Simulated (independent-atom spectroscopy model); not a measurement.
# Cs₂Ni₃Se₄: electron backscattering and penetration

Material: Cs₂Ni₃Se₄, density 5.198 g/cm³ (from a DFT-relaxed cell). Simulated by single-scattering Monte Carlo in a thick homogeneous target (6000 tracks per energy, so values carry statistical noise): Dirac partial-wave elastic cross sections of free atoms and continuous slowing down by the Joy-Luo formula, without straggling or secondary electrons. Tracks are followed down to 3 % of the beam energy or 100 eV, whichever is larger.

Beam tilt 70° from the normal.

```tsv
beam (keV)	backscatter coefficient	mean exit energy / beam energy	depth holding 99 % of tracks (nm)	median deposition depth (nm)	radius holding 90 % of exits (nm)
3	0.59	0.78	82	17	49
15	0.62	0.82	1000	250	580
30	0.62	0.84	3100	820	1800
```

Run: 1.2 s of CPU time on 1 thread of Intel(R) Xeon(R) Processor @ 2.60GHz (shared host), peak memory 0.87 GiB.
